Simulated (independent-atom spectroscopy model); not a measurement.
TiNb: microprobe k-ratios

Material: TiNb, density 6.615 g/cm³ (from a DFT-relaxed cell). Simulated microprobe data: single-scattering Monte Carlo (8000 tracks, Dirac elastic cross sections, Joy-Luo stopping), k-ratios against notional pure-element standards, absorption on the way out, no fluorescence or Coster-Kronig feeding. H to Be give no line.

Beam 25 keV at normal incidence, take-off angle 52.5°.

```
 line  mass share (%)  k-ratio  k / mass fraction  escaping fraction  mean depth (nm)
Ti Kα            34.0    0.301               0.88               0.80              580
Nb Lα            66.0    0.635               0.96               0.70              620
```

Run: 1.2 s of CPU time on 1 thread of Intel(R) Xeon(R) Processor @ 2.60GHz (shared host), peak memory 0.87 GiB. The time includes the standards where they had not yet been cached.
